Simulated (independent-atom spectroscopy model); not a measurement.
# X-ray reflectivity of WSe₂ / Cr / GaN

Model calculation of the specular X-ray reflectivity by Parratt recursion with Névot-Croce roughness and Henke factors; no beam divergence or background; θ is the grazing angle of incidence, not 2θ. Photon energy 8047.8 eV; layers from the top.

```tsv
layer	density (g/cm³)	thickness (nm)	roughness of its top (nm)
WSe₂	8.31	1.93	0.3
Cr	6.22	7.38	0.57
GaN	6.15	substrate	0.41
```

(θ (°), log₁₀ R): (0.100, -0.02), (0.150, -0.03), (0.200, -0.05), (0.250, -0.07), (0.300, -0.12), (0.350, -0.51), (0.400, -0.86), (0.450, -1.14), (0.500, -1.41), (0.550, -1.68), (0.600, -1.91), (0.650, -2.08), (0.700, -2.19), (0.750, -2.27), (0.800, -2.36), (0.850, -2.46), (0.900, -2.58), (0.950, -2.72), (1.000, -2.87), (1.050, -2.99), (1.100, -3.09), (1.150, -3.16), (1.200, -3.21), (1.250, -3.27), (1.300, -3.34), (1.350, -3.44), (1.400, -3.55), (1.450, -3.67), (1.500, -3.79), (1.550, -3.87), (1.600, -3.93), (1.650, -3.97), (1.700, -4.01), (1.750, -4.07), (1.800, -4.14), (1.850, -4.24), (1.900, -4.34), (1.950, -4.44), (2.000, -4.52), (2.050, -4.56)

The reflectivity stays below one half from 0.35° on. Away from its ends the grid shows no minima deeper than 0.02 in log₁₀ R, and log₁₀ R is -4.6 at 2.05°.
